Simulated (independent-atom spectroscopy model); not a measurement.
Calculated thin-foil intensities (RBEB ionisation, xraylib yields and rates) for an ideal detector. Only a fixed set of main lines is modelled (Kα, Kβ; from Sc Lℓ, Lη, Lα, Lβ1-4,6,15, Lγ1-3; from Gd Mα and Mβ, which are rough), and Siegbahn partners within 80 eV are merged at their weighted mean. Lines under 0.5 % are left out. Conditions: 200 keV beam, spectrum up to 20 keV.

**Question.** Which composition gives this spectrum?

```
energy (keV)  relative intensity
       0.183               100.0
       0.743                 5.6
       0.760                 1.4
       0.851                75.8
       0.868                20.9
       0.940                 4.0
       4.993                 3.2
       5.589                0.91
       5.633                79.3
       6.196                 5.3
       6.206                35.1
       6.317                 7.7
       6.370                0.75
       6.587                13.2
       7.183                 6.0
       7.472                81.2
       7.482                 3.1
       8.265                11.0
```

In this model the signal per atom, relative to the largest, is 0.308 for the peak at 0.183, 1.00 for the peak at 7.472, 0.977 for the peak at 5.633.

A. Sm₂NiB₁₀
B. SmNiB₄
C. Sm₂Ni₂B₃
D. SmNi₂B₂

**Answer.** B. Assignments: 0.183 B Kα1,2, 0.743 Ni Lℓ, 0.760 Ni Lη, 0.851 Ni Lα1,2, 0.868 Ni Lβ1, 0.940 Ni Lβ3,4, 4.993 Sm Lℓ, 5.589 Sm Lη, 5.633 Sm Lα1,2, 6.196 Sm Lβ4, 6.206 Sm Lβ1, 6.317 Sm Lβ3, 6.370 Sm Lβ6, 6.587 Sm Lβ2,15, 7.183 Sm Lγ1, 7.472 Ni Kα1,2, 7.482 Sm Lγ2,3, 8.265 Ni Kβ1,3. Intensity over signal per atom gives B 100.0/0.308 ≈ 320, Ni 81.2/1.00 ≈ 81, Sm 79.3/0.977 ≈ 81, in the ratio 4 : 1 : 1.
